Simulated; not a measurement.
CsEuCl3 (cubic perovskite, space group No. 221) at seven volumes, r²SCAN (plane waves, PAW), scaled uniformly. One row is withheld.

```json
[
 {"V (Å³/atom)": "32.490", "P (GPa)": "2.78", "gap on the k-mesh (eV)": "1.00"},
 {"V (Å³/atom)": "33.561", "P (GPa)": "1.69", "gap on the k-mesh (eV)": "1.11"},
 {"V (Å³/atom)": "34.632", "P (GPa)": "0.77", "gap on the k-mesh (eV)": "1.13"},
 {"V (Å³/atom)": "35.704", "P (GPa)": "0.00", "gap on the k-mesh (eV)": "1.12"},
 {"V (Å³/atom)": "36.775", "P (GPa)": "?", "gap on the k-mesh (eV)": "?"},
 {"V (Å³/atom)": "37.846", "P (GPa)": "-1.21", "gap on the k-mesh (eV)": "1.12"},
 {"V (Å³/atom)": "38.917", "P (GPa)": "-1.67", "gap on the k-mesh (eV)": "1.13"}
]
```

Task: Fit the shown pressures and predict the withheld one.

Result: P = (3/2)B₀(x^(7/2) − x^(5/2))[1 + (3/4)(B′ − 4)(x − 1)] with x = (V₀/V)^(2/3). Least squares on the six rows gives V₀ = 35.700 Å³/atom, B₀ = 23.7 GPa, B′ = 4.66. At V = 36.775, x = 0.9804 and P = -0.66 GPa. The run itself gave -0.65 GPa.

Task: Do the same for the gap.

Result: A parabola in y = ln(V/V₀) gives E_g = 1.14 + (0.5)y + (-9)y² eV; at y = 0.0297 that is 1.15 eV. The run gave 1.11 eV. The miss is larger than the spread of the shown gaps from 33.561 Å³/atom up (1.11 to 1.13 eV), so a parabola does not describe this gap over the whole range and its coefficients should not be read as physical.

Space group Pm-3m (cubic perovskite). The workflow started from a Materials Project entry (that database holds measured and hypothetical structures alike); the Crystallography Open Database copy checked does not list it. Whether it is the stable phase at ambient conditions was not checked. Symmetry was held in the r²SCAN relaxation; its stability against distortions is not shown here. The final state is ferromagnetic, chosen from 3 collinear starts compared on coarse meshes (ties went to the first, and starts can fall back to one state), not a proven ground state. The 4f shell is in the valence, and the state reached may lie above the lowest one. Other orbital occupations within this spin state were not tried. No Hubbard U is applied. Scalar-relativistic: spin–orbit coupling is off unless named, which matters more the heavier the elements.

Potentials: the later of the program's two PAW sets.
